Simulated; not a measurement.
# Data sheet: C (DFT)

C:
```xyz
10
Lattice="1.2534 0.7237 10.3166 -1.2534 0.7237 10.3166 0.0000 -1.4473 10.3166" Properties=species:S:1:pos:R:3 pbc="T T T"
C      0.0000     0.0000    17.7862
C      0.0000     0.0000    13.1635
C      0.0000     0.0000    26.0484
C      0.0000     0.0000     4.9014
C      0.0000     0.0000     3.3639
C      0.0000     0.0000    27.5859
C      0.0000     0.0000     0.7682
C      0.0000     0.0000    30.1815
C      0.0000     0.0000    11.6019
C      0.0000     0.0000    19.3478
```

Space group R-3m (No. 166); conventional cell a = 2.507 Å, b = 2.507 Å, c = 30.950 Å, α = 90.00°, β = 90.00°, γ = 120.00°.

Method: the unnamed program at the PBEsol level (PAW). Geometry: relaxed at this level of theory. Other levels are named where they apply.

Cell and energy:

* **Volume per atom**: 5.61 Å³
* **Density**: 3.55 g/cm³

Electronic structure:

Band gap: 4.37 eV (indirect)
Valence-band maximum: at Γ
Conduction-band minimum: off the standard path, at k = (-0.086, 0.305, 0.305)
Smallest direct gap on the standard path: 5.32 eV
Electron effective mass: 0.22, 0.88, 1.5 mₑ (principal values)
Hole effective mass, band 1 of 2 at the edge: 0.75 along x, 0.68 along z (mₑ)
Hole effective mass, band 2 of 2 at the edge: 0.28 along x, 0.68 along z (mₑ)
HSE06 gap on the PBEsol cell: 5.66 eV

Mechanics:

* **Bulk modulus (Birch–Murnaghan fit)**: 450 GPa
* **Pressure derivative B′**: 3.7
* **Elastic constants (relaxed ions, GPa)**: C11 = 1190, C12 = 108, C13 = 47.2, C14 = 10.0, C33 = 1260, C44 = 484
* **Mechanical stability**: stable (all eigenvalues of C positive)
* **Hill bulk and shear moduli**: 450 and 530 GPa
* **Young's modulus**: 1140 GPa
* **Poisson's ratio**: 0.08
* **Debye temperature from the elastic constants**: 2230 K

Dielectric response:

* **Electronic dielectric constant ε∞ (DFPT)**: 5.80 (xx = yy), 5.98 (zz)

The workflow started from a Materials Project entry (that database holds measured and hypothetical structures alike); the Crystallography Open Database files this formula in space group No. 166, but the cells were not matched. It is not the phase usual at ambient conditions (space group No. 194, 227). Symmetry was held in the PBEsol relaxation; whether a distortion lowers the energy is not shown.

Potentials: the later of the program's two PAW sets.
